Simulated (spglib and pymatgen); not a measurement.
Input:

```xyz
4
Lattice="-1.9170 1.9170 4.2924 1.9170 -1.9170 4.2924 1.9170 1.9170 -4.2924" Properties=species:S:1:pos:R:3 pbc="T T T"
Al     0.0000     0.0000     4.2924
Al     0.0000     1.9170     2.1462
Al     1.9170     0.0000     2.1462
Nb     0.0000     0.0000     0.0000
```

Task: What is the symmetry of this crystal? Give space group, standard cell and sites.

Result: Tetragonal, point group 4/mmm, Pearson symbol tI8; the primitive cell holds 4 atoms. Sites, in one of the equivalent choices of origin:

Space group I4/mmm (No. 139); a = b = 3.8340 Å, c = 8.5849 Å, α = β = γ = 90.00°

```tsv
atom	site	symmetry	x	y	z
Al	2b	4/mmm	0.0000	0.0000	0.5000
Al	4d	-4m2	0.0000	0.5000	0.2500
Nb	2a	4/mmm	0.0000	0.0000	0.0000
```

The structure is the DFT-relaxed one (GGA, GGA+U or r2SCAN) of Materials Project entry mp-1842. (spglib and pymatgen; tolerance 0.01 Å.)
